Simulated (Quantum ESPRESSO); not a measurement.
Field gradients of RbCNO from PBE PAW (JTH datasets; density from pw.x of a modified build of Quantum ESPRESSO, gradients reconstructed from it by a script). The input of pw.x:

```
&CONTROL
  calculation = 'scf'
  prefix = 'x'
  pseudo_dir = './pseudo'
  outdir = './out'
  tprnfor = .true.
/
&SYSTEM
  ibrav = 0
  nat = 8
  ntyp = 4
  ecutwfc = 50
  ecutrho = 200
  occupations = 'fixed'
  nbnd = 28
/
&ELECTRONS
  conv_thr = 1e-11
/
ATOMIC_SPECIES
Rb 85.468 Rb.GGA_PBE-JTH.UPF
C 12.011 C.GGA_PBE-JTH.UPF
N 14.007 N.GGA_PBE-JTH.UPF
O 15.999 O.GGA_PBE-JTH.UPF
CELL_PARAMETERS angstrom
   -3.766085000000     3.192870000000     3.205810000000
    3.766085000000    -3.192870000000     3.205810000000
    3.766085000000     3.192870000000    -3.205810000000
ATOMIC_POSITIONS crystal
Rb     0.248040000000     0.248040000000     0.000000000000
Rb     0.248040000000     0.748040000000     0.500000000000
C      0.749130000000     0.001390000000     0.247740000000
C      0.753650000000     0.501390000000     0.752260000000
N      0.751130000000     0.134710000000     0.116420000000
N      0.018290000000     0.634710000000     0.883580000000
O      0.750590000000     0.865860000000     0.384730000000
O      0.481130000000     0.365860000000     0.615270000000
K_POINTS automatic
5 5 5 0 0 0
```
Geometry: a computed entry of the Materials Project; it was not checked against measured cells. It is RbCNO in Ima2; whether this form has been observed was not checked. Stability against distortions was not tested. Forces on the atoms reach 0.35 eV/Å at this level.

Vzz is the sum of three terms, each taken along its main axis: the smooth valence density, the ions (nucleus and frozen core) with the augmentation charges of all other spheres, and the all-electron minus smooth density in the atom's own sphere. The split hangs on the datasets.  Cores are frozen. Against all-electron runs on small test molecules, this scheme's |Vzz| missed by +9 % on C, under 1 % on N, −2 to +6 % on O. Rb had no test against all-electron runs.

```
site             smooth valence density  ions and other spheres  own sphere  Vzz (a.u.)
---------------  ----------------------  ----------------------  ----------  ----------
Rb (atoms 1, 2)                  -0.016                   0.024           ?           ?
C (atoms 3, 4)                   -1.843                   1.656           ?           ?
N (atoms 5, 6)                   -0.724                   0.698           ?           ?
O (atoms 7, 8)                   -0.327                   0.634           ?           ?
```

Q: Some entries are withheld; supply them.

A: 
- Rb (atoms 1, 2), own sphere: 0.224
- Rb (atoms 1, 2), Vzz (a.u.): 0.231
- C (atoms 3, 4), own sphere: -0.257
- C (atoms 3, 4), Vzz (a.u.): -0.444
- N (atoms 5, 6), own sphere: -0.164
- N (atoms 5, 6), Vzz (a.u.): -0.190
- O (atoms 7, 8), own sphere: 0.858
- O (atoms 7, 8), Vzz (a.u.): 1.166
